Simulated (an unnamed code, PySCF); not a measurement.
## H2Al+ (SMILES [AlH2+]): properties at several levels of theory

```tsv
quantity	value	level	conditions
highest occupied level	-19.30 eV	HF/def2-TZVPD, PySCF	[1]
highest occupied level	-19.30 eV	HF/def2-TZVPD, PySCF	[2]
highest occupied level	-17.34 eV	M06-2X/def2-TZVPD, PySCF	[2]
highest occupied level	-14.92 eV	PBE/def2-TZVPD, PySCF	[2]
highest occupied level	-18.64 eV	ωB97X/def2-TZVPD, PySCF	[1]
mean static polarisability	19.5 bohr³	HF/def2-TZVPD, PySCF	[2]
mean static polarisability	19.4 bohr³	HF/def2-TZVPD, PySCF	[1]
mean static polarisability	20.0 bohr³	M06-2X/def2-TZVPD, PySCF	[2]
mean static polarisability	21.1 bohr³	PBE/def2-TZVPD, PySCF	[2]
mean static polarisability	20.3 bohr³	ωB97X/def2-TZVPD, PySCF	[1]
orbital gap	14.07 eV	HF/def2-TZVPD, PySCF	[1]
orbital gap	14.06 eV	HF/def2-TZVPD, PySCF	[2]
orbital gap	9.78 eV	M06-2X/def2-TZVPD, PySCF	[2]
orbital gap	5.91 eV	PBE/def2-TZVPD, PySCF	[2]
orbital gap	12.56 eV	ωB97X/def2-TZVPD, PySCF	[1]
vertical electron affinity (to the doublet; negative means unbound)	6.06 eV	CCSD(T)/CBS(aug-cc-pV(T+d)Z,aug-cc-pV(Q+d)Z), the unnamed code	[3]
```

[1] gas phase, geometry ωB97X-D3(BJ)/def2-TZVPD. [2] gas phase, geometry B3LYP-D3(BJ)/def2-TZVPD. [3] geometry B3LYP-D3(BJ)/def2-TZVP (unnamed code). Frozen core, no spin-orbit coupling.

Levels differ between rows, so values are not all on one footing.
